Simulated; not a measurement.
TlI:
```cif
data_ITl
_chemical_formula_sum 'Tl1 I1'
_space_group_name_H-M_alt 'Pm-3m'
_space_group_IT_number 221
_space_group_name_Hall '-P 4 2 3'
_cell_length_a 4.06288
_cell_length_b 4.06288
_cell_length_c 4.06288
_cell_angle_alpha 90.000
_cell_angle_beta 90.000
_cell_angle_gamma 90.000
loop_
_atom_site_label
_atom_site_type_symbol
_atom_site_symmetry_multiplicity
_atom_site_Wyckoff_symbol
_atom_site_fract_x
_atom_site_fract_y
_atom_site_fract_z
_atom_site_occupancy
Tl1 Tl 1 a 0.00000 0.00000 0.00000 1
I1 I 1 b 0.50000 0.50000 0.50000 1
```

Relaxed with LDA.

Task: Give the optical modes at the zone centre with their infrared and Raman activity from DFPT, LDA in a plane-wave PAW code.

Result: Transverse frequencies, without the LO–TO term; a row sums one degenerate level.

| ω (cm⁻¹) | degeneracy | IR ((D/Å)²/amu) | Raman (Å⁴/amu) | activity | symmetry |
|---|---|---|---|---|---|
| 38 | 3 | 4.92 | 0 | IR | T1u |

Task: How high does the top mode go among those that the LO–TO term moves?

Result: 88 cm⁻¹ for q along x.

The first step of the workflow began from a Materials Project structure, measured or hypothetical; the Crystallography Open Database files this formula in space group No. 221, but the cells were not matched. Its standing as an ambient phase is unchecked. The LDA relaxation kept the symmetry of its start; phonons on a q-mesh show no instability. Spin–orbit coupling is left out wherever it is not named.

Potentials: the later of the program's two PAW sets.
